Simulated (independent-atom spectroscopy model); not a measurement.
# Sr₂Si: electron backscattering and penetration

Material: Sr₂Si, density 3.375 g/cm³ (from a cell in the Crystallography Open Database). Monte Carlo simulation with 6000 electron tracks, free-atom Dirac elastic cross sections and the Joy-Luo stopping power; no straggling, secondaries or channelling.

Input settings:

```yaml
task: "sem"
elements: ["Sr", "Si"]
counts: [2, 1]
density: 3.375   # g/cm^3
beam_energy: [2, 3, 15]   # keV
tilt: 30   # deg
```

Beam tilt 30° from the normal.

```
beam (keV)  backscatter coefficient  mean exit energy / beam energy  depth holding 99 % of tracks (nm)  median deposition depth (nm)  radius holding 90 % of exits (nm)
         2                     0.36                            0.70                                 78                            22                                 39
         3                     0.35                            0.71                                140                            40                                 73
        15                     0.37                            0.72                               1700                           490                                970
```

Run: 0.70 s of CPU time on 1 thread of Intel(R) Xeon(R) Processor @ 2.60GHz (shared host), peak memory 0.87 GiB.
